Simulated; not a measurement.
Na₂Se (anti-fluorite)

```
CELL_PARAMETERS angstrom
      0.00000     3.39131     3.39131
      3.39131     0.00000     3.39131
      3.39131     3.39131     0.00000
ATOMIC_POSITIONS crystal
  Na 0.25000 0.25000 0.25000
  Na 0.75000 0.75000 0.75000
  Se 0.00000 0.00000 0.00000
```

In this cell atom 2 (Na, nearest neighbour Se at 2.937 Å; its periodic images, 4.8 Å or more away, move with it) is moved by u·(1.000, 0.000, 0.000) + v·(0.000, 0.000, 1.000); the rest is frozen.

All values below come from r2SCAN (plane waves to 500 eV, PAW, scalar-relativistic). k mesh 7×7×7 (Γ-centred), Fermi-Dirac smearing 0.05 eV. Compression counts positive. Na2Se was relaxed with its symmetry unable to fall.

Changes of P (GPa) from the point u = 0.000 Å, v = 0.000 Å when one coordinate moves alone (two changes are said to add if the coupling is within 5 % of the smaller one, nearly so within 20 %):

```tsv
point	change
u = 0.000 Å, v = -0.440 Å	0.966
u = 0.000 Å, v = -0.220 Å	0.247
u = -0.440 Å, v = 0.000 Å	0.966
u = -0.220 Å, v = 0.000 Å	0.247
u = 0.220 Å, v = 0.000 Å	0.247
u = 0.440 Å, v = 0.000 Å	0.966
u = 0.000 Å, v = 0.220 Å	0.247
u = 0.000 Å, v = 0.440 Å	0.966
```

Do the two effects add at u = 0.440 Å, v = 0.220 Å? Give the computed change.

The sum of the single changes is 0.966 + (0.247) = 1.213; the calculation gives 1.276, so the coupling contributes 0.063 (over 20 % of the smaller single change, not additive).

Do the two effects add at u = -0.220 Å, v = 0.220 Å? Give the computed change.

The sum of the single changes is 0.247 + (0.247) = 0.494; the calculation gives 0.511, so the coupling contributes 0.017 (under 20 % of the smaller single change, nearly additive).

Do the two effects add at u = -0.440 Å, v = -0.440 Å? Give the computed change.

The sum of the single changes is 0.966 + (0.966) = 1.932; the calculation gives 2.180, so the coupling contributes 0.248 (over 20 % of the smaller single change, not additive).

(For displaced atoms, the force is minus the slope of the energy, and its curvature is a force constant, which sets phonon frequencies.)
